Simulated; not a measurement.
**Is this SnPb3Se4 stable against decomposition?**

Method: DFT PBE, scalar-relativistic, plane waves, PAW. All cells share a 420 eV cutoff and Γ-centred k meshes spaced at most about 0.3 Å⁻¹ (about 0.25 or finer for metals, 2π included). No spin polarisation.

Formation energies are uncorrected and refer to the elements' standard structures at the same level. The references include grey tin.

All energies are static (0 K, no zero-point motion). For metals, differences of a few meV/atom aren't resolved. Weakly bound directions are ill-defined at this level, which has no dispersion term (SnSe Pnma). Spin–orbit coupling, which can matter for Pb, is left out. The reference form of Se is held partly by dispersion forces, which this level lacks.

The competitors are the elements and 7 reference phases of this chemical system (from databases or known types: PbSe, Sn3Pb, Sn3Se, SnPb, SnPb3, SnSe, SnSe2), relaxed at the same level; other known phases may be missing.

The candidate was reached from: Sn and Pb ordered on rock salt sites.

```
Sn Pb Se
1.0
     4.37117    0.00000    0.00000
     0.00000    4.37117    0.00000
     0.00000    0.00000   12.36338
Sn Pb Se
1 3 4
Direct
  0.50000 0.50000 0.00000
  0.00000 0.00000 0.75126
  0.00000 0.00000 0.24874
  0.50000 0.50000 0.50000
  0.00000 0.00000 0.00000
  0.50000 0.50000 0.24605
  0.00000 0.00000 0.50000
  0.50000 0.50000 0.75395
```

Question: Where does it stand against these competitors?

Answer: Too close to call. Its formation energy is -0.529 eV/atom. The lowest competing mixture at this composition is this:

| phase | space group | source | share of atoms | ΔE_f (eV/atom) |
| --- | --- | --- | --- | --- |
| PbSe | Fm-3m (No. 225) | Materials Project | 0.7500 | -0.565 |
| SnSe | Pnma (No. 62) | COD | 0.2500 | -0.439 |

The mixture lies at -0.533 eV/atom, and the candidate lies level with it within the noise. The candidate matches no cell in the subsets of the Crystallography Open Database and the Materials Project at hand. Checks: imaginary modes on a 2×2×1 q mesh (to 48i cm⁻¹). So it is a saddle point, neither stable nor metastable.
